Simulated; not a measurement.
Input file for the program:

Input:
```yaml
crystal:
  lattice:
    - [3.1344730107, -1.6279483229, 6.173677468]
    - [2.9175555266, -5.4694627045, 0.0]
    - [6.1861993073, 0.0, 0.0]
  atoms:
    - { symbol: Zr, position: [0.9996689798, 0.857030535, 0.8577472802] }
    - { symbol: Zr, position: [0.0003310202, 0.142969465, 0.1422527198] }
    - { symbol: Cl, position: [0.7696833881, 0.9252248705, 0.576049106] }
    - { symbol: Cl, position: [0.2303166119, 0.0747751295, 0.423950894] }
    - { symbol: Cl, position: [0.7298734923, 0.2469846595, 0.931781683] }
    - { symbol: Cl, position: [0.2701265077, 0.7530153405, 0.068218317] }
    - { symbol: Cl, position: [0.7711326055, 0.5754886252, 0.2299469043] }
    - { symbol: Cl, position: [0.2288673945, 0.4245113748, 0.7700530957] }
kpoints:
  mp_grid: { grid: [5, 5, 6] }
  band_path:
    path:
      - [[0.0, 0.0, 0.0], [0.5, 0.0, 0.0]]  # Γ-X
      - [[0.0, 0.5, 0.0], [0.0, 0.0, 0.0], [0.0, 0.0, 0.5]]  # Y-Γ-Z
      - [[0.5, 0.5, 0.5], [0.0, 0.0, 0.0], [0.0, 0.5, 0.5]]  # R-Γ-T
      - [[0.5, 0.0, 0.5], [0.0, 0.0, 0.0], [0.5, 0.5, 0.0]]  # U-Γ-V
      - [VBM, CBM]
    npoints: 16
hamiltonian:
  xc: r2scan
  dispersion: d4
  pseudopotentials: { kind: paw }
scf:
  n_extra_bands: 16
  convergence: { dr2_threshold: 0.0000000001 }
  occupations: { method: fixed }
checkpoint: { write: static.run }
output:
  forces: true
  stress: true
  eigenvalues: true
  cutoff_correction: 700 eV
  dos:
    e_range: [-15.0, 12.0]
    de: 0.05
    nscf_kmesh: { grid: [7, 8, 8] }
    projected: { site_lists: { cell: [Cl, Zr] } }
```

Output (shortened):

```
Pseudopotential: Zr, paw, valence charge 12
Pseudopotential: Cl, paw, valence charge 7
Functional definition: r2SCAN
Crystal: 8 atoms, lattice volume = 208.888 Å³
Basis set: ecut = 500 eV, 5315 PW (Γ), exchange–correlation on 216×192×192 points (64 copies of the dense FFT grid, shifted against one another)
Bands: 49, of which v1, the nominal top of the filled ones, is band 33 counted from 1 (32 counted from 0)
Symmetry: 2 space group operations
Space group: P-1 (ITA 2), of the structure as read, at distance tolerance 5.9e-5 Å
k-points: 76 of 150
SCF iter   1: F=—  HF=-14908.087646 eV  |F-HF|=—  |Δ(HF+E_count)|=         —  Δρ=7.84e-3  dr2=1.60e-1  dr2_τ=7.78e-2  ethr=1.77e-3  ⟨swp⟩=5.0  Hψ=12779  notcnv=0  defer=1061
preconditioner: auto → Resta (q_TF=auto, 2.252 Å⁻¹)
SCF iter   2: F=—  HF=-14908.167286 eV  |F-HF|=—  |Δ(HF+E_count)|=   7.96e-2  Δρ=4.46e-3  dr2=3.23e-2  dr2_τ=2.50e-3  ethr=2.43e-4  ⟨swp⟩=2.8  Hψ=6998  notcnv=0  defer=1062
SCF iter   3: F=—  HF=-14908.169446 eV  |F-HF|=—  |Δ(HF+E_count)|=   2.16e-3  Δρ=9.94e-4  dr2=2.00e-3  dr2_τ=2.11e-4  ethr=4.89e-5  ⟨swp⟩=3.0  Hψ=5773  notcnv=0  defer=1064
SCF iter   4: F=—  HF=-14908.170050 eV  |F-HF|=—  |Δ(HF+E_count)|=   6.03e-4  Δρ=2.08e-4  dr2=8.89e-5  dr2_τ=8.39e-6  ethr=3.03e-6  ⟨swp⟩=2.9  Hψ=5581  notcnv=0  defer=1064
SCF iter   5: F=—  HF=-14908.170111 eV  |F-HF|=—  |Δ(HF+E_count)|=   6.14e-5  Δρ=4.51e-5  dr2=6.19e-6  dr2_τ=3.94e-7  ethr=1.35e-7  ⟨swp⟩=2.0  Hψ=4634  notcnv=0  defer=606
SCF iter   6: F=—  HF=-14908.170092 eV  |F-HF|=—  |Δ(HF+E_count)|=   1.91e-5  Δρ=1.25e-5  dr2=5.10e-7  dr2_τ=6.42e-8  ethr=9.38e-9  ⟨swp⟩=2.0  Hψ=5909  notcnv=0  defer=562
SCF iter   7: F=—  HF=-14908.170092 eV  |F-HF|=—  |Δ(HF+E_count)|=   6.60e-8  Δρ=3.13e-6  dr2=2.71e-8  dr2_τ=1.68e-9  ethr=7.72e-10  ⟨swp⟩=2.0  Hψ=5091  notcnv=0  defer=562
SCF iter   8: F=—  HF=-14908.170092 eV  |F-HF|=—  |Δ(HF+E_count)|=   2.69e-8  Δρ=6.69e-7  dr2=1.28e-9  dr2_τ=9.93e-11  ethr=4.11e-11  ⟨swp⟩=2.0  Hψ=4658  notcnv=0  defer=562
SCF iter  10: F=-14908.170092 eV  HF=-14908.170092 eV  |F-HF|=1.82e-12  |Δ(HF+E_count)|=  5.09e-11  Δρ=4.55e-8  dr2=6.16e-12  dr2_τ=5.70e-13  ethr=1.00e-12  ⟨swp⟩=4.0  Hψ=10488  notcnv=0
SCF 1 converged in 10 iterations: F = -14908.170092 eV  dr2 = 6.16e-12
NSCF: frozen V_eff on 112 k-points
NSCF: frozen V_eff on 112 k-points
NSCF: frozen V_eff on 112 k-points
NSCF: frozen V_eff on 112 k-points
NSCF: frozen V_eff on 112 k-points
NSCF: frozen V_eff on 112 k-points
NSCF: frozen V_eff on 34 k-points
NSCF: frozen V_eff on 14 k-points
NSCF: frozen V_eff on 14 k-points
NSCF: frozen V_eff on 14 k-points
NSCF: frozen V_eff on 133 k-points
NSCF: frozen V_eff on 226 k-points
SCF converged after 10 iterations
Free energy (F): -14908.170092 eV
Harris-Foulkes:  -14908.170092 eV  (|F-HF|=1.82e-12)
Internal energy: -14908.170092 eV  (E = F + TS)
E sigma→0 (E₀):  -14908.170092 eV
Estimated correction to a cutoff of 700 eV: -0.010597 eV
Fermi energy:    5.781032 eV
--- Per-component energies (eV) ---
  E_band       = -558.689185
  E_kinetic    = 1630.032397
  E_local      = -3956.075115  (includes V_loc(G=0)·N_el)
  E_nonlocal   = 326.843512
  E_hartree    = 1367.909062
  E_xc         = -936.757582
  E_vxc        = -1230.431521  (∫ρ·V_xc dr)
  E_paw        = -9939.889504  (= ΣΔE_a)
  E_vpaw       = -131.809586  (= ΣTr[D̂ρ^β])
  E_aug_tail   = 0.000241  (compensation charges beyond the density's cutoff)
  E_vtau       = 66.932815  (kinetic-family band-sum trace: ∫τ·v_τ [+ j·A + Jᵃ·Aᵃ] dr)
  E_ewald      = -3398.501676
  E_disp       = -0.583503  (pairwise vdW)
  E_core_change = -1.147924  (= ΣΔE_core)
  E_smearing   =  0.000000  (= −TS)
  E_closure    = 0.000000  (closes the sum)
  Σ components = -14908.170092   (vs F -14908.170092, Δ=0.00e0)
  [band-id]    e_kinetic+e_local+e_nonlocal+2·e_hartree+e_vxc+e_vpaw+e_augmentation_tail+e_vtau = -558.689133   (vs E_band -558.689185, Δ=5.16e-5)
--- Forces (eV/Å), atoms counted from 1 ---
  atom   1  Zr    -0.00002830    -0.00000939    -0.00018957
  atom   2  Zr     0.00002830     0.00000939     0.00018957
  atom   3  Cl    -0.00030618    -0.00093546     0.00060969
  atom   4  Cl     0.00030618     0.00093546    -0.00060969
  atom   5  Cl     0.00014960     0.00004255     0.00013969
  atom   6  Cl    -0.00014960    -0.00004255    -0.00013969
  atom   7  Cl    -0.00001071    -0.00011225    -0.00027104
  atom   8  Cl     0.00001071     0.00011225     0.00027104
  max |Σ_I F_I| component: 0.00e0 eV/Å
--- Stress (GPa, compression-positive) ---
        0.001657      -0.001307       0.001620
       -0.001308      -0.000448       0.003773
        0.001620       0.003773      -0.002531
  P = ⅓ Tr σ = -0.0004 GPa (-0.004 kbar)
--- Band table (eV; the first three rows and the last of 76) ---
  k-point 0: bands = ["-46.0107", "-45.9571", "-23.6295", "-23.6255", "-23.4537", "-23.3297", "-23.2352", "-22.9397", "-11.8667", "-11.2379", "-11.1411", "-11.1017", "-11.0614", "-11.0054", "-0.7254", "-0.3943", "-0.1421", "-0.0803", "-0.0153", "0.1204", …
  k-point 1: bands = ["-46.0101", "-45.9576", "-23.6393", "-23.6164", "-23.4492", "-23.3310", "-23.2344", "-22.9433", "-11.8116", "-11.2459", "-11.1816", "-11.1244", "-11.0533", "-11.0051", "-0.6556", "-0.5159", "-0.1964", "-0.0933", "0.1350", "0.1673", …
  k-point 2: bands = ["-46.0090", "-45.9587", "-23.6477", "-23.6099", "-23.4393", "-23.3347", "-23.2324", "-22.9507", "-11.6701", "-11.2748", "-11.2454", "-11.1665", "-11.1046", "-10.9765", "-0.6498", "-0.4202", "-0.2975", "-0.0037", "0.0945", "0.1467", …
  k-point 75: bands = ["-46.0094", "-45.9583", "-23.6513", "-23.6038", "-23.4450", "-23.3328", "-23.2322", "-22.9494", "-11.6659", "-11.3419", "-11.1944", "-11.1256", "-11.0995", "-11.0153", "-0.6176", "-0.3517", "-0.0970", "0.0475", "0.0871", "0.1328", …
```

Cost: roughly 11 core-minutes on shared cores.

The workflow started from a Materials Project entry (that database holds measured and hypothetical structures alike); the Crystallography Open Database copy checked does not list it. COD files the formula under space group No. 12, so this cell is another polymorph or a model. Whether it is the stable phase at ambient conditions was not checked. The r²SCAN+D4 relaxation kept the symmetry of its start; its stability against distortions is not shown here. No spin polarisation was allowed. Scalar-relativistic: spin–orbit coupling is off unless named, which matters more the heavier the elements.

Potentials: the later of the program's two PAW sets.

The program is a plane-wave DFT code.
